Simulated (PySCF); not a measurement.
# Data sheet of H3O+ (SMILES [OH3+])

| quantity | value | level | conditions |
|---|---|---|---|
| highest occupied level | -20.36 eV | B3LYP/def2-TZVPD, PySCF | [1] |
| highest occupied level | -25.95 eV | HF/def2-TZVPD, PySCF | [2] |
| highest occupied level | -22.72 eV | M06-2X/def2-TZVPD, PySCF | [2] |
| highest occupied level | -18.65 eV | PBE/def2-TZVPD, PySCF | [1] |
| highest occupied level | -20.68 eV | PBE0/def2-TZVPD, PySCF | [1] |
| mean static polarisability | 6.61 bohr³ | B3LYP/def2-TZVPD, PySCF | [1] |
| mean static polarisability | 6.16 bohr³ | HF/def2-TZVPD, PySCF | [2] |
| mean static polarisability | 6.48 bohr³ | M06-2X/def2-TZVPD, PySCF | [2] |
| mean static polarisability | 6.74 bohr³ | PBE/def2-TZVPD, PySCF | [1] |
| mean static polarisability | 6.52 bohr³ | PBE0/def2-TZVPD, PySCF | [1] |
| orbital gap | 12.67 eV | B3LYP/def2-TZVPD, PySCF | [1] |
| orbital gap | 21.45 eV | HF/def2-TZVPD, PySCF | [2] |
| orbital gap | 16.15 eV | M06-2X/def2-TZVPD, PySCF | [2] |
| orbital gap | 10.44 eV | PBE/def2-TZVPD, PySCF | [1] |
| orbital gap | 13.48 eV | PBE0/def2-TZVPD, PySCF | [1] |

[1] gas phase, geometry B3LYP-D3(BJ)/def2-TZVPD. [2] gas phase, geometry PBE0-D3(BJ)/def2-TZVPD.

Each value carries the errors of the level beside it; levels differ from row to row.
